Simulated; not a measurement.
## From formation energies to a reaction energy: PbOF

The calculation used DFT PBE, scalar-relativistic, plane waves, PAW. All cells share a 420 eV cutoff and Γ-centred k meshes spaced at most about 0.3 Å⁻¹ (about 0.25 or finer for metals, 2π included). No spin polarisation.

Energies over the elements count from the elements' standard structures at the same level (F₂, O₂ as molecules), with no fitted energy shifts.

Temperature and zero-point effects are left out. Spin–orbit coupling, which can matter for Pb, is left out. In PbOF p3m1 an odd number of electrons in the primitive cell allows no gap without spin; a larger cell or a magnetic state could open one. A magnetic state wasn't ruled out in cells without spin, among them PbOF p3m1.

A trial sheet of PbOF (reached from: Janus sheet of the NiO2 type; relaxed: layer group p3m1 (No. 69), a = 3.721 Å, b = 3.721 Å, γ = 120.0°, thickness 1.99 Å between the outermost nuclei) has a formation energy of -1.279 eV/atom. At its composition the lowest mixture among the elements and 9 reference phases computed alike (others may be missing) consists of these:

```csv
phase,source,ΔE_f (eV/atom)
PbF2 (Fm-3m),Materials Project,-2.371
PbO2 (P4_2/mnm),Materials Project,-0.793
```

Question: Write the balanced decomposition and find its energy per atom, per formula unit and per mole of formula units.

Answer: Balancing Pb, O and F gives 2 PbOF → PbF2 + PbO2. The left side holds 6 atoms, and the products take 3/6 (PbF2) and 3/6 (PbO2) of them. The mixture therefore lies at 3/6 × (-2.371) + 3/6 × (-0.793) = -1.582 eV/atom. The reaction energy is -1.582 − (-1.279) = -0.303 eV/atom. Times 3 atoms that is -0.909 eV per PbOF, and times 96.485 it is -88 kJ per mole of PbOF. Decomposition is downhill, so the trial structure is unstable against this mixture. The rivals are bulk phases, so the margin includes the cost of making a free sheet.
